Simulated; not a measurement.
Here is the system:

ZrO2:
```cif
data_O8Zr4
_chemical_formula_sum 'Zr4 O8'
_space_group_name_H-M_alt 'P 1'
_space_group_IT_number 1
_cell_length_a 5.28732
_cell_length_b 5.07261
_cell_length_c 5.09796
_cell_angle_alpha 90.000
_cell_angle_beta 90.000
_cell_angle_gamma 90.000
loop_
_space_group_symop_operation_xyz
  'x, y, z'
loop_
_atom_site_label
_atom_site_type_symbol
_atom_site_fract_x
_atom_site_fract_y
_atom_site_fract_z
_atom_site_occupancy
Zr1 Zr 0.03059 0.26640 0.24884 1
Zr2 Zr 0.96941 0.73360 0.74884 1
Zr3 Zr 0.53059 0.73360 0.24884 1
Zr4 Zr 0.46941 0.26640 0.74884 1
O1 O 0.36585 0.06764 0.10713 1
O2 O 0.63415 0.93236 0.60713 1
O3 O 0.86585 0.93236 0.10713 1
O4 O 0.13415 0.06764 0.60713 1
O5 O 0.22914 0.53627 0.00003 1
O6 O 0.77086 0.46373 0.50003 1
O7 O 0.72914 0.46373 0.00003 1
O8 O 0.27086 0.53627 0.50003 1
```

This is the r²SCAN-relaxed structure.

Question: All from the unnamed program at the r²SCAN level (PAW), unless another level is named. Estimate the HSE06 gap on the r²SCAN cell.

Answer: 5.50 eV.

Question: And the band gap?

Answer: 4.40 eV (indirect).

Question: Next, the electron effective mass?

Answer: 1.2, 2.3, 3.7 mₑ (principal values).

Question: Give the weight of the conduction-edge state by species (Voronoi cells).

Answer: Zr 67 %, O 33 %.

Space group Pca2_1. The cell was relaxed with r²SCAN under the symmetry of its start. No spin polarisation was allowed. Scalar-relativistic: spin–orbit coupling is off unless named, which matters more the heavier the elements.

Potentials: the later of the program's two PAW sets.
